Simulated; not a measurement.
GaBAs₂ and its competing phases

All numbers below come from an electronic-structure code, DFT PBE, scalar-relativistic, plane waves, PAW. Settings: cutoff 420 eV, Γ-centred meshes spaced at most about 0.3 Å⁻¹ (2π included), Gaussian smearing. No spin polarisation.

The zero of energy is the elements' standard structures at the same level; no fitted shifts are applied.

All energies are static (0 K, no zero-point motion). The reference form of As is held partly by dispersion forces, which this level lacks.

The competitors are the elements and 4 reference phases of this chemical system (from databases or known types: B6As, BAs, Ga3As, GaAs), relaxed at the same level; other known phases may be missing.

The candidate was reached from: Ga and B ordered on zinc blende sites.

Space group P-4m2 (No. 115). a = 3.687 Å, b = 3.687 Å, c = 5.420 Å, α = 90.00°, β = 90.00°, γ = 90.00°
```csv
atom,site,symmetry,x,y,z
Ga,1a,-4m2,0.0000,0.0000,0.0000
B,1c,-4m2,0.5000,0.5000,0.5000
As,2g,2mm.,0.0000,0.5000,0.7120
```

The lowest competing mixture at this composition:

```json
{"phase": "As", "space group": "-", "source": "element", "share of atoms": "0.2083", "ΔE_f (eV/atom)": "-0.0005"}
{"phase": "B6As", "space group": "R-3m (No. 166)", "source": "Materials Project", "share of atoms": "0.2917", "ΔE_f (eV/atom)": "-0.174"}
{"phase": "GaAs", "space group": "F-43m (No. 216)", "source": "COD", "share of atoms": "0.5000", "ΔE_f (eV/atom)": "-0.352"}
```

The lowest database cell of As (-0.0005) lies slightly below the reference, hence the non-zero entry.

Question: What are the hull's energy here, the candidate's formation energy and its margin?

Answer: The hull lies at -0.227 eV/atom, the weighted sum of the last column. The candidate has 0.003 eV/atom, which is 0.23 eV/atom above it. The candidate matches no cell in the subsets of the Crystallography Open Database and the Materials Project at hand. The margin is far too high for a likely synthesis.
